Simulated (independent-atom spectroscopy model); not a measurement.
# X-ray reflectivity of ZnO / Al₂O₃

Calculated: specular X-ray reflectivity by Parratt recursion with Névot-Croce roughness and Henke factors; no beam divergence or background; θ is the grazing angle of incidence, not 2θ. Photon energy 10000 eV; layers from the top.

| layer | density (g/cm³) | thickness (nm) | roughness of its top (nm) |
| --- | --- | --- | --- |
| ZnO | 5.24 | 5.94 | 0.84 |
| Al₂O₃ | 3.95 | substrate | 0.77 |

(θ (°), log₁₀ R): (0.100, -0.04), (0.150, -0.07), (0.200, -0.11), (0.250, -0.73), (0.300, -1.18), (0.350, -1.50), (0.400, -1.79), (0.450, -2.09), (0.500, -2.39), (0.550, -2.71), (0.600, -3.03), (0.650, -3.33), (0.700, -3.56), (0.750, -3.71), (0.800, -3.81), (0.850, -3.91), (0.900, -4.03), (0.950, -4.17), (1.000, -4.36), (1.050, -4.57), (1.100, -4.83), (1.150, -5.11), (1.200, -5.41), (1.250, -5.67), (1.300, -5.86), (1.350, -5.96), (1.400, -6.04), (1.450, -6.14), (1.500, -6.27), (1.550, -6.43), (1.600, -6.65), (1.650, -6.90), (1.700, -7.21), (1.750, -7.55), (1.800, -7.93), (1.850, -8.25), (1.900, -8.44), (1.950, -8.52), (2.000, -8.59), (2.050, -8.69)

The reflectivity stays below one half from 0.25° on. Away from its ends the grid shows no minima deeper than 0.02 in log₁₀ R, and log₁₀ R is -8.7 at 2.05°.
